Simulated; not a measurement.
Input for the program (plane-wave DFT, PAW):

```yaml
crystal:
  lattice:
    - [4.3500017615, 0.0, 0.0]
    - [-2.1750008808, 3.767212032, 0.0]
    - [0.0, 0.0, 5.063944154]
  atoms:
    - { symbol: "Y", position: [0.0, 0.0, 0.0] }
    - { symbol: Sc, position: [0.3333333333, 0.6666666667, 0.5] }
    - { symbol: Sc, position: [0.6666666667, 0.3333333333, 0.5] }
basis:
  ecutwfc: 420
kpoints:
  mp_grid: { grid: [12, 12, 8] }
hamiltonian:
  xc: pbe
scf:
  occupations: { method: gaussian, width: 0.1 }
output:
  forces: true
  stress: true
  eigenvalues: true
```

It can be run as
```bash
dft run input.yaml --threads 1 --pin off --backend cpu --events-out ev --progress --plain --runs-dir out  # memory cap (--max-ram) not shown
```

Theory: DFT PBE, scalar-relativistic, plane waves, PAW.

Part of what the program printed, abridged (iterations and final results):

```
SCF iter   1: F=—  HF=-8117.481680 eV  |F-HF|=—  |Δ(HF+E_count)|=         —  Δρ=8.09e-3  dr2=1.37e-1  ethr=1.77e-3  ⟨swp⟩=4.0  Hψ=7855  notcnv=0
SCF iter   2: F=—  HF=-8117.464149 eV  |F-HF|=—  |Δ(HF+E_count)|=   1.75e-2  Δρ=4.14e-3  dr2=4.00e-2  ethr=4.14e-4  ⟨swp⟩=1.0  Hψ=2756  notcnv=0
SCF iter   3: F=—  HF=-8117.456253 eV  |F-HF|=—  |Δ(HF+E_count)|=   7.90e-3  Δρ=8.54e-4  dr2=1.63e-3  ethr=1.21e-4  ⟨swp⟩=1.9  Hψ=2254  notcnv=0
SCF iter   4: F=—  HF=-8117.455756 eV  |F-HF|=—  |Δ(HF+E_count)|=   4.97e-4  Δρ=1.70e-4  dr2=3.06e-5  ethr=4.92e-6  ⟨swp⟩=2.0  Hψ=2409  notcnv=0
SCF iter   5: F=—  HF=-8117.455716 eV  |F-HF|=—  |Δ(HF+E_count)|=   4.04e-5  Δρ=4.72e-5  dr2=1.83e-6  ethr=9.27e-8  ⟨swp⟩=2.1  Hψ=2496  notcnv=0
SCF iter   6: F=-8117.455716 eV  HF=-8117.455716 eV  |F-HF|=7.88e-9  |Δ(HF+E_count)|=   3.29e-7  Δρ=1.02e-5  dr2=9.54e-8  ethr=3.03e-10  ⟨swp⟩=3.9  Hψ=7973  notcnv=0
SCF 1 converged in 6 iterations: F = -8117.455716 eV  dr2 = 9.54e-8
SCF converged after 6 iterations
Free energy (F): -8117.455716 eV
Harris-Foulkes:  -8117.455716 eV  (|F-HF|=7.88e-9)
Internal energy: -8117.407392 eV  (E = F + TS)
E sigma→0 (E₀):  -8117.431554 eV
Entropy (-TS):   -0.048324 eV (-16.108 meV/atom)
Fermi energy:    8.906244 eV
--- Per-component energies (eV) ---
  E_band       = -465.894693
  E_kinetic    = 831.204582
  E_local      = -2589.895287  (includes V_loc(G=0)·N_el)
  E_nonlocal   = 224.062051
  E_hartree    = 908.071127
  E_xc         = -381.466313
  E_vxc        = -456.744924  (∫ρ·V_xc dr)
  E_paw        = -4739.642847  (= ΣΔE_a)
  E_vpaw       = -290.658005  (= ΣTr[D̂ρ^β])
  E_aug_tail   = 0.000023  (compensation charges beyond the density's cutoff)
  E_ewald      = -2369.740728
  E_smearing   = -0.048324  (= −TS)
--- Forces (eV/Å), atoms counted from 1 ---
  atom   1  Y      0.00000000     0.00000000     0.00000000
  atom   2  Sc     0.00000000     0.00000000     0.00000000
  atom   3  Sc     0.00000000     0.00000000     0.00000000
--- Stress (GPa, compression-positive) ---
        8.187647       0.000000       0.000000
        0.000000       8.187647       0.000000
        0.000000       0.000000      -6.349420
  P = ⅓ Tr σ = 3.3420 GPa (33.420 kbar)
--- Band table (eV; the first three rows and the last of 95) ---
  k-point 0: bands = ["-40.3776", "-39.8594", "-33.7326", "-19.5806", "-19.5806", "-18.8298", "-18.4299", "-18.3560", "-18.3560", "-13.7005", "-13.6496", "-13.6496", "4.3839", "7.5371", "9.7058", "9.7058", "9.7725", "9.7725", "10.2045", "10.2045", "10.5560"]
  k-point 1: bands = ["-40.3776", "-39.8594", "-33.7326", "-19.5806", "-19.5806", "-18.8295", "-18.4300", "-18.3559", "-18.3559", "-13.7028", "-13.6497", "-13.6497", "4.5001", "7.5006", "9.4747", "9.4747", "9.6081", "9.6081", "10.3308", "10.4135", "10.4135"]
  k-point 2: bands = ["-40.3775", "-39.8594", "-33.7326", "-19.5805", "-19.5805", "-18.8288", "-18.4303", "-18.3557", "-18.3557", "-13.7084", "-13.6500", "-13.6500", "4.8373", "7.3029", "9.1693", "9.1693", "9.3555", "9.3555", "9.9558", "10.6279", "10.6279"]
  k-point 94: bands = ["-40.1237", "-40.1237", "-33.7293", "-19.7645", "-18.9696", "-18.9696", "-18.6321", "-18.6321", "-18.1519", "-13.7025", "-13.6881", "-13.6881", "7.2363", "7.6895", "8.3829", "8.3829", "8.6982", "8.6982", "10.1376", "10.1376", "11.0534"]
```

The run converged.

Spin polarisation was left out, and a magnetic state may lie lower.

Timing: the PBE single point behind this (3 atoms in its input) took 7.1 s (wall time) on one thread (processor not recorded). The program was a development build.
